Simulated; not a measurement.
Values for one crystal, relaxed and computed with an electronic-structure code at the PBE level (PAW); other levels are named.

Volume per atom: 11.77 Å³
Electronic character: metallic (no gap)
Density of states at the Fermi level: 0.31 states/eV per atom (mean over ±0.08 eV)
Bulk modulus (Birch–Murnaghan fit): 1810 kbar
Pressure derivative B′: 6.3

Problem. Which of these materials gives this?
A) Ta, diamond
B) Hf, bcc (W type)
C) Tl, simple cubic
D) Cr, bcc (W type)

Solution. D, Cr, bcc (W type)

Space group Im-3m (bcc (W type)). The PBE relaxation kept the symmetry of its start, as lowered by the spin order. The final state is antiferromagnetic, chosen from 4 collinear starts compared on coarse meshes (ties went to the first, and starts can fall back to one state), not a proven ground state. Textbook magnetic order: a spin-density-wave antiferromagnet.

Potentials: the later of the program's two PAW sets.
